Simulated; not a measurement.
Cells of Ta2Si relaxed with r2SCAN (plane waves to 500 eV, PAW, scalar-relativistic), each with a space-group label. One label is wrong.

**A**, labelled I4/mcm (No. 140)
```xyz
6
Lattice="-3.0832 3.0832 2.5264 3.0832 -3.0832 2.5264 3.0832 3.0832 -2.5264" Properties=species:S:1:pos:R:3 pbc="T T T"
Ta     4.0919     1.0087     0.0000
Ta     1.0087     2.0744     0.0000
Ta     2.0744     1.0087     2.5264
Ta    -1.0087     2.0744     2.5264
Si     0.0000     0.0000     3.7896
Si     0.0000     0.0000     1.2632
```

**B**, labelled P-62m (No. 189)
```xyz
6
Lattice="6.0480 0.0000 0.0000 0.0000 6.0480 0.0000 0.0000 0.0000 2.8052" Properties=species:S:1:pos:R:3 pbc="T T T"
Si     0.0000     0.0000     1.4026
Si     3.0240     3.0240     1.4026
Ta     0.9738     2.0502     0.0000
Ta     5.0741     3.9978     0.0000
Ta     3.9978     0.9738     0.0000
Ta     2.0502     5.0741     0.0000
```

**C**, labelled Cmcm (No. 63)
```yaml
crystal:
  lattice:
    - [1.71866, -6.40884, 0.00000]
    - [1.71866, 6.40884, 0.00000]
    - [0.00000, 0.00000, 4.44130]
  atoms:
    - { symbol: Si, position: [0.59746, 0.40254, 0.75000] }
    - { symbol: Si, position: [0.40254, 0.59746, 0.25000] }
    - { symbol: Ta, position: [0.93374, 0.06626, 0.75000] }
    - { symbol: Ta, position: [0.06626, 0.93374, 0.25000] }
    - { symbol: Ta, position: [0.25663, 0.74337, 0.75000] }
    - { symbol: Ta, position: [0.74337, 0.25663, 0.25000] }
```

### Question
Which label is wrong, and what should it be (tolerance 0.01 Å)?

### Answer
B: its symmetry is P4/mbm (No. 127), tP6; a = b = 6.0480 Å, c = 2.8052 Å, α = β = γ = 90.00°.

Each run could gain symmetry but not lose that of its start, so entries can be saddle points. All of these are generated cells (placed on structure types, drawn at random, substituted or restacked) that were not matched to a known phase here.

No spin polarisation in the result.
